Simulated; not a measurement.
Input file for the program:

Input:
```yaml
crystal:
  lattice:
    - [4.5149995686, 0.0, 0.0]
    - [-2.2574997843, 3.9101043245, 0.0]
    - [0.0, 0.0, 4.9566129749]
  atoms:
    - { symbol: Ba, position: [0.0, 0.0, 0.0] }
    - { symbol: Ga, position: [0.3333333333, 0.6666666667, 0.4679192181] }
    - { symbol: Ga, position: [0.6666666667, 0.3333333333, 0.5320807819] }
    - { symbol: H, position: [0.3333333333, 0.6666666667, 0.130680241] }
    - { symbol: H, position: [0.6666666667, 0.3333333333, 0.869319759] }
kpoints:
  mp_grid: { grid: [11, 11, 8] }
hamiltonian:
  xc: r2scan
  pseudopotentials: { kind: paw }
scf:
  occupations: { method: gaussian, width: 0.05 }
relax:
  f_tol: 0.01
  max_steps: 60
  cell: { stress_tol: 0.015 }
output: { eigenvalues: true }
```

Output (shortened):

```
Pseudopotential: Ba, paw, valence charge 10
Pseudopotential: Ga, paw, valence charge 13
Pseudopotential: H, paw, valence charge 1
Functional definition: r2SCAN
Crystal: 5 atoms, lattice volume = 87.505 Å³
Basis set: ecut = 500 eV, 2209 PW (Γ), exchange–correlation on 144×144×160 points (64 copies of the dense FFT grid, shifted against one another)
Bands: 24, of which v1, the nominal top of the filled ones, is band 19 counted from 1 (18 counted from 0)
Symmetry: 12 space group operations
Space group: P-3m1 (ITA 164), of the structure as read, at distance tolerance 4.4e-5 Å
k-points: 110 of 968
SCF iter   1: F=—  HF=-13579.620258 eV  |F-HF|=—  |Δ(HF+E_count)|=         —  Δρ=7.15e-3  dr2=6.15e-2  dr2_τ=1.02e-2  ethr=1.77e-3  ⟨swp⟩=7.9  Hψ=14450  notcnv=0
preconditioner: auto → Resta (q_TF=auto, 2.374 Å⁻¹)
SCF iter   2: F=—  HF=-13579.663683 eV  |F-HF|=—  |Δ(HF+E_count)|=   4.34e-2  Δρ=2.60e-3  dr2=1.04e-2  dr2_τ=3.17e-4  ethr=1.62e-4  ⟨swp⟩=3.0  Hψ=6357  notcnv=0  defer=105
SCF iter   3: F=—  HF=-13579.661270 eV  |F-HF|=—  |Δ(HF+E_count)|=   2.41e-3  Δρ=1.68e-3  dr2=3.72e-3  dr2_τ=9.03e-5  ethr=2.75e-5  ⟨swp⟩=2.0  Hψ=4950  notcnv=0  defer=105
SCF iter   4: F=—  HF=-13579.660839 eV  |F-HF|=—  |Δ(HF+E_count)|=   4.31e-4  Δρ=3.52e-4  dr2=9.58e-5  dr2_τ=4.22e-6  ethr=9.79e-6  ⟨swp⟩=2.0  Hψ=3864  notcnv=0  defer=105
SCF iter   5: F=—  HF=-13579.660898 eV  |F-HF|=—  |Δ(HF+E_count)|=   5.87e-5  Δρ=1.01e-4  dr2=1.01e-5  dr2_τ=2.41e-7  ethr=2.52e-7  ⟨swp⟩=2.0  Hψ=4692  notcnv=0  defer=103
SCF iter   6: F=—  HF=-13579.660904 eV  |F-HF|=—  |Δ(HF+E_count)|=   6.16e-6  Δρ=1.73e-5  dr2=2.96e-7  dr2_τ=7.18e-9  ethr=2.66e-8  ⟨swp⟩=2.0  Hψ=3402  notcnv=0  defer=103
SCF iter   7: F=-13579.660904 eV  HF=-13579.660904 eV  |F-HF|=5.44e-9  |Δ(HF+E_count)|=   2.41e-7  Δρ=3.93e-6  dr2=1.40e-8  dr2_τ=4.06e-10  ethr=2.63e-10  ⟨swp⟩=9.6  Hψ=14318  notcnv=0
the last iteration of the SCF fills more bands at one k-point than at another …
SCF 1 converged in 7 iterations: F = -13579.660904 eV  dr2 = 1.40e-8
relax step   1: F+E_penalty+E_count = -13579.66090426 eV  Δ(F+E_penalty+E_count) = +0.000e0 eV  max|allowed force component| = 2.708e-3 eV/Å  Δτ_max = 0.0000 Å  P = +0.016 GPa  Ω = 87.505 Å³  (7 SCF iters, dr2 threshold 1.00e-7 eV, accepted)
Crystal: 5 atoms, lattice volume = 87.566 Å³
iter 1 solved again at ethr=4.22e-8 eV; its pass at ethr=3.10e-3 eV (dr2=1.60e-5 eV) is discarded
SCF iter   1: F=—  HF=-13579.660814 eV  |F-HF|=—  |Δ(HF+E_count)|=         —  Δρ=1.56e-4  dr2=1.68e-5  dr2_τ=3.02e-5  ethr=4.22e-8  ⟨swp⟩=2.3  Hψ=13992  notcnv=0
preconditioner: auto → Resta (q_TF=auto, 2.374 Å⁻¹)
SCF iter   2: F=—  HF=-13579.660879 eV  |F-HF|=—  |Δ(HF+E_count)|=   6.50e-5  Δρ=1.06e-4  dr2=8.72e-6  dr2_τ=6.39e-8  ethr=4.22e-8  ⟨swp⟩=2.4  Hψ=4444  notcnv=0
SCF iter   3: F=—  HF=-13579.660876 eV  |F-HF|=—  |Δ(HF+E_count)|=   3.38e-6  Δρ=3.24e-5  dr2=8.89e-7  dr2_τ=1.47e-8  ethr=2.30e-8  ⟨swp⟩=2.0  Hψ=4616  notcnv=0
SCF iter   4: F=—  HF=-13579.660874 eV  |F-HF|=—  |Δ(HF+E_count)|=   1.48e-6  Δρ=1.35e-5  dr2=1.99e-7  dr2_τ=9.69e-10  ethr=2.34e-9  ⟨swp⟩=2.0  Hψ=4002  notcnv=0
SCF iter   5: F=—  HF=-13579.660874 eV  |F-HF|=—  |Δ(HF+E_count)|=   4.37e-8  Δρ=6.25e-6  dr2=4.35e-8  dr2_τ=1.81e-10  ethr=5.24e-10  ⟨swp⟩=2.0  Hψ=4405  notcnv=0
SCF iter   6: F=-13579.660874 eV  HF=-13579.660874 eV  |F-HF|=2.56e-10  |Δ(HF+E_count)|=   6.37e-9  Δρ=6.71e-7  dr2=4.67e-10  dr2_τ=8.82e-12  ethr=3.32e-12  ⟨swp⟩=3.0  Hψ=11550  notcnv=0
the last iteration of the SCF fills more bands at one k-point than at another …
SCF 2 converged in 6 iterations: F = -13579.660874 eV  dr2 = 4.67e-10
relax step   2: F+E_penalty+E_count = -13579.66087402 eV  Δ(F+E_penalty+E_count) = +3.024e-5 eV  max|allowed force component| = 8.023e-3 eV/Å  Δτ_max = 0.0022 Å  P = -0.012 GPa  Ω = 87.566 Å³  energy of the carried Pulay correction = -1.580e-5 eV  (6 SCF …
Crystal: 5 atoms, lattice volume = 87.536 Å³
iter 1 solved again at ethr=2.04e-8 eV; its pass at ethr=3.10e-3 eV (dr2=7.77e-6 eV) is discarded
SCF iter   1: F=—  HF=-13579.660868 eV  |F-HF|=—  |Δ(HF+E_count)|=         —  Δρ=1.09e-4  dr2=8.12e-6  dr2_τ=1.61e-5  ethr=2.04e-8  ⟨swp⟩=2.1  Hψ=13472  notcnv=0
preconditioner: auto → Resta (q_TF=auto, 2.374 Å⁻¹)
SCF iter   2: F=—  HF=-13579.660900 eV  |F-HF|=—  |Δ(HF+E_count)|=   3.12e-5  Δρ=7.45e-5  dr2=4.32e-6  dr2_τ=3.05e-8  ethr=2.04e-8  ⟨swp⟩=2.3  Hψ=4390  notcnv=0
SCF iter   3: F=—  HF=-13579.660898 eV  |F-HF|=—  |Δ(HF+E_count)|=   1.66e-6  Δρ=2.18e-5  dr2=4.33e-7  dr2_τ=7.00e-9  ethr=1.14e-8  ⟨swp⟩=2.0  Hψ=4617  notcnv=0
SCF iter   4: F=—  HF=-13579.660900 eV  |F-HF|=—  |Δ(HF+E_count)|=   2.04e-6  Δρ=9.10e-6  dr2=9.00e-8  dr2_τ=3.71e-10  ethr=1.14e-9  ⟨swp⟩=2.0  Hψ=4036  notcnv=0
SCF iter   5: F=—  HF=-13579.660900 eV  |F-HF|=—  |Δ(HF+E_count)|=   1.92e-8  Δρ=4.32e-6  dr2=2.08e-8  dr2_τ=7.34e-11  ethr=2.37e-10  ⟨swp⟩=2.0  Hψ=4275  notcnv=0
SCF iter   6: F=—  HF=-13579.660900 eV  |F-HF|=—  |Δ(HF+E_count)|=   3.93e-9  Δρ=5.54e-7  dr2=3.39e-10  dr2_τ=4.72e-12  ethr=5.49e-11  ⟨swp⟩=2.0  Hψ=4617  notcnv=0
SCF iter   7: F=—  HF=-13579.660900 eV  |F-HF|=—  |Δ(HF+E_count)|=  1.71e-10  Δρ=2.06e-7  dr2=4.89e-11  dr2_τ=2.16e-13  ethr=1.00e-12  ⟨swp⟩=3.0  Hψ=4630  notcnv=0
SCF iter   8: F=-13579.660900 eV  HF=-13579.660900 eV  |F-HF|=0.00e0  |Δ(HF+E_count)|=  7.28e-12  Δρ=4.45e-8  dr2=2.49e-12  dr2_τ=9.73e-15  ethr=1.00e-12  ⟨swp⟩=4.3  Hψ=12013  notcnv=0
the last iteration of the SCF fills more bands at one k-point than at another …
SCF 3 converged in 8 iterations: F = -13579.660900 eV  dr2 = 2.49e-12
relax step   3: F+E_penalty+E_count = -13579.66089999 eV  Δ(F+E_penalty+E_count) = +4.271e-6 eV  max|allowed force component| = 3.559e-5 eV/Å  Δτ_max = 0.0007 Å  P = +0.000 GPa  Ω = 87.536 Å³  energy of the carried Pulay correction = -8.101e-6 eV  (8 SCF iters, accepted)
Crystal: 5 atoms, lattice volume = 87.536 Å³
iter 1 solved again at ethr=4.36e-7 eV; its pass at ethr=3.10e-3 eV (dr2=1.66e-4 eV) is discarded
SCF iter   1: F=—  HF=-13579.660907 eV  |F-HF|=—  |Δ(HF+E_count)|=         —  Δρ=1.48e-6  dr2=1.09e-9  dr2_τ=5.33e-11  ethr=4.36e-7  ⟨swp⟩=2.9  Hψ=20163  notcnv=0
preconditioner: auto → Resta (q_TF=auto, 2.374 Å⁻¹)
SCF iter   2: F=—  HF=-13579.660908 eV  |F-HF|=—  |Δ(HF+E_count)|=   9.98e-7  Δρ=1.79e-6  dr2=1.29e-9  dr2_τ=4.12e-11  ethr=2.87e-12  ⟨swp⟩=3.7  Hψ=7076  notcnv=0
SCF iter   3: F=—  HF=-13579.660908 eV  |F-HF|=—  |Δ(HF+E_count)|=  7.89e-10  Δρ=9.60e-7  dr2=3.69e-10  dr2_τ=8.26e-12  ethr=2.87e-12  ⟨swp⟩=2.0  Hψ=3740  notcnv=0
SCF iter   4: F=—  HF=-13579.660908 eV  |F-HF|=—  |Δ(HF+E_count)|=  1.38e-10  Δρ=3.16e-7  dr2=4.34e-11  dr2_τ=4.73e-13  ethr=1.00e-12  ⟨swp⟩=2.0  Hψ=3740  notcnv=0
SCF iter   5: F=-13579.660908 eV  HF=-13579.660908 eV  |F-HF|=3.64e-12  |Δ(HF+E_count)|=  1.46e-11  Δρ=7.58e-8  dr2=2.97e-12  dr2_τ=5.57e-14  ethr=1.00e-12  ⟨swp⟩=4.3  Hψ=12468  notcnv=0
the last iteration of the SCF fills more bands at one k-point than at another …
SCF 4 converged in 5 iterations: F = -13579.660908 eV  dr2 = 2.97e-12
relax step   4: F+E_penalty+E_count = -13579.66090803 eV  Δ(F+E_penalty+E_count) = -8.048e-6 eV  max|allowed force component| = 3.545e-5 eV/Å  Δτ_max = 0.0000 Å  P = +0.000 GPa  Ω = 87.536 Å³  stress off target by 1.27e-3 GPa  SCF on the basis re-selected at …
basis re-selected at this cell: Δ(F+E_penalty+E_count) = -8.048e-6 eV, ΔP = +0.000 GPa vs the last step
the relaxation is at rest under the 12 symmetry operations that the run kept from its start: a minimum is not shown …
SCF converged after 5 iterations
Stability not checked: this state was not tested for a lower state beside it, because too few of the mixer's solves of this state at the end of the SCF gave a …
Free energy (F): -13579.660908 eV
Harris-Foulkes:  -13579.660908 eV  (|F-HF|=3.64e-12)
Internal energy: -13579.660882 eV  (E = F + TS)
E sigma→0 (E₀):  -13579.660895 eV
Entropy (-TS):   -0.000026 eV (-0.005 meV/atom)
Fermi energy:    8.594499 eV
--- Per-component energies (eV) ---
  E_band       = -162.536341
  E_kinetic    = 427.455818
  E_local      = -4644.835061  (includes V_loc(G=0)·N_el)
  E_nonlocal   = 907.972559
  E_hartree    = 2152.352416
  E_xc         = -301.742828
  E_vxc        = -294.249732  (∫ρ·V_xc dr)
  E_paw        = -9255.586577  (= ΣΔE_a)
  E_vpaw       = -878.321925  (= ΣTr[D̂ρ^β])
  E_aug_tail   = -0.000926  (compensation charges beyond the density's cutoff)
  E_vtau       = 14.738181  (kinetic-family band-sum trace: ∫τ·v_τ [+ j·A + Jᵃ·Aᵃ] dr)
  E_ewald      = -2864.040559
  E_core_change = -1.235724  (= ΣΔE_core)
  E_smearing   = -0.000026  (= −TS)
  E_closure    = 0.000000  (closes the sum)
  Σ components = -13579.660908   (vs F -13579.660908, Δ=0.00e0)
  [band-id]    e_kinetic+e_local+e_nonlocal+2·e_hartree+e_vxc+e_vpaw+e_augmentation_tail+e_vtau = -162.536254   (vs E_band -162.536341, Δ=8.74e-5)
--- Forces (eV/Å), atoms counted from 1 ---
  atom   1  Ba     0.00000000     0.00000000     0.00000000
  atom   2  Ga     0.00000000     0.00000000     0.00002371
  atom   3  Ga     0.00000000     0.00000000    -0.00002371
  atom   4  H      0.00000000     0.00000000    -0.00003545
  atom   5  H      0.00000000     0.00000000     0.00003545
  max |Σ_I F_I| component: 1.45e-19 eV/Å
--- Stress (GPa, compression-positive) ---
        0.001228       0.000000       0.000000
        0.000000       0.001228       0.000000
        0.000000       0.000000      -0.001269
  P = ⅓ Tr σ = 0.0004 GPa (0.004 kbar)
--- Band table (eV; the first three rows and the last of 110) ---
  k-point 0: bands = ["-20.4161", "-6.7372", "-6.5972", "-6.5972", "-6.5929", "-6.5929", "-6.5318", "-6.4415", "-6.4415", "-6.4121", "-6.4121", "-5.3302", "-5.0946", "-5.0946", "-1.2287", "3.4354", "4.9889", "8.0480", "8.0480", "8.9649", "12.3104", "12.3104", …
  k-point 1: bands = ["-20.4153", "-6.7356", "-6.5975", "-6.5975", "-6.5937", "-6.5937", "-6.5308", "-6.4401", "-6.4401", "-6.4129", "-6.4129", "-5.3742", "-5.0925", "-5.0925", "-1.1019", "3.1555", "5.1666", "8.1279", "8.1279", "9.0394", "11.5648", "11.5648", …
  k-point 2: bands = ["-20.4134", "-6.7317", "-6.5982", "-6.5982", "-6.5955", "-6.5955", "-6.5286", "-6.4365", "-6.4365", "-6.4153", "-6.4153", "-5.4746", "-5.0874", "-5.0874", "-0.7646", "2.5616", "5.4949", "8.3553", "8.3553", "9.1374", "10.8587", "10.8587", …
  k-point 109: bands = ["-20.3741", "-6.7540", "-6.6907", "-6.6860", "-6.6097", "-6.5436", "-6.5251", "-6.4699", "-6.4296", "-6.4130", "-6.2449", "-5.4790", "-5.3625", "-5.3248", "0.9823", "1.4939", "4.7506", "4.9009", "6.6094", "12.1610", "12.2086", …
--- Relaxed structure (3 steps of the walk, 2 accepted, 1 SCFs on fresh bases) ---
  F+E_penalty+E_count = -13579.66090803 eV   max|allowed force component| = 3.545e-5 eV/Å   (the final SCF, on the basis selected at the relaxed cell)
  cell:  # Å, volume = 87.5363 Å³
    - [4.5155417671110225, 0.0, 0.0]
    - [-2.2577708835555113, 3.910573882167821, 0.0]
    - [0.0, 0.0, 4.957213621553128]
  atoms:
    - { symbol: Ba, position: [0.0, 0.0, 0.0] }
    - { symbol: Ga, position: [0.33333333333333337, 0.6666666666666667, 0.468012666008015] }
    - { symbol: Ga, position: [0.6666666666666665, 0.33333333333333337, 0.5319873339919853] }
    - { symbol: H, position: [0.33333333333333337, 0.6666666666666667, 0.1308140829900874] }
    - { symbol: H, position: [0.6666666666666665, 0.33333333333333337, 0.869185917009913] }
```

Cost: around 2.1 core-minutes (rough) on shared cores.

The first step of the workflow began from a Materials Project structure, measured or hypothetical; the Crystallography Open Database files this formula in space group No. 164, but the cells were not matched. Its standing as an ambient phase is unchecked. Symmetry was held in the r²SCAN relaxation; whether a distortion lowers the energy is not shown. Spin–orbit coupling is left out wherever it is not named.

Potentials: the later of the program's two PAW sets.

The program is a plane-wave DFT code.
